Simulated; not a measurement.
A slice through CdSiP2 (chalcopyrite). The slice is one period of a (100) plane (indices of the conventional cell) through atoms, with edges u (5.72 Å) and v (10.58 Å, at 90° to u); positions are given as fractions (u, v).

Computed with PBE (plane waves to 420 eV, PAW, scalar-relativistic). k mesh 8×8×8. Near the nuclei the fields are pseudised (PAW); where an atom keeps semicore shells as valence, they peak there. CdSiP2 was relaxed with its symmetry unable to fall. Relaxed CdSiP2 has the space group of a phase filed in the COD or a table of measured cells, and wasn't matched to it further.

```
|3332100001233|
|3332111111233|
|2222222222222|
|1122345543221|
|0112368863211|
|0012379973210|
|0001368863100|
|0111235532111|
|2222222222222|
|5432111111234|
|8742100001247|
|9852100001258|
|8742210012247|
|5432221122234|
|2222222222222|
|0112333333211|
|0012333333210|
|0012332233210|
|0112343343211|
|1223333333322|
|2333332233333|
|3333321123333|
|3443210012344|
|1332100001233|
```
Scale: ten equal steps from -1.67 (start of '0') to 1.42 (end of '9'), in the order '0123456789'. Values: log₁₀ of the valence density in e/Å³. The map has 13 points along u (one character each, u = 0 at the left) and 24 along v (v = 0 in the bottom row). The scale is logarithmic, as a density can span decades between atoms and voids.

Q: Where are the atoms on this slice, and which are they?

A: Cd at (0.50, 0.75); Cd at (0.00, 0.50); Si at (0.50, 0.25); Si at (0.00, 0.00).
